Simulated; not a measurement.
KNbO$_{3}$:
```
CELL_PARAMETERS angstrom
      2.82887     1.63325     2.31640
     -2.82887     1.63325     2.31640
      0.00000    -3.26650     2.31640
ATOMIC_POSITIONS crystal
  K  0.98573 0.98573 0.98573
  Nb 0.49633 0.49633 0.49633
  O  0.96950 0.47096 0.47096
  O  0.47096 0.96950 0.47096
  O  0.47096 0.47096 0.96950
```

Relaxed with PBEsol. Special points in fractions of this cell's reciprocal vectors: Γ (0.000, 0.000, 0.000); T (0.500, 0.500, 0.500); H2 (0.502, 0.498, 0.500); H0 (0.500, -0.498, 0.498); L (0.500, 0.000, 0.000); S0 (0.499, -0.499, 0.000); S2 (0.501, 0.000, 0.499); F (0.500, 0.000, 0.500).

Question: List the band energies nearest the valence-band maximum at these points for plane-wave PAW PBEsol.

Answer: In eV from the valence-band maximum; about four levels below and three above (degenerate sets whole), none deeper than 8.9 eV; points with the same levels are listed once.

```json
[
 {"k": "Γ", "below": "-1.16 -1.05 -0.90 -0.90", "above": "2.17 2.17 2.40"},
 {"k": "T", "below": "-3.76 -0.02 -0.02 0.00", "above": "5.31 5.55 5.55"},
 {"k": "L", "below": "-1.97 -1.55 -1.23 -0.94", "above": "2.35 4.36 4.51"},
 {"k": "S0", "below": "-1.43 -1.39 -1.33 -0.05", "above": "4.45 4.47 5.39"}
]
```

Space group R3m. This is a known low-temperature phase of the composition, computed here at zero pressure and temperature. The cell was relaxed with PBEsol under the symmetry of its start; of distortions, only those at the zone centre were tested. The run is not spin-polarised. Spin–orbit coupling is left out wherever it is not named.

Potentials: the later of the program's two PAW sets.
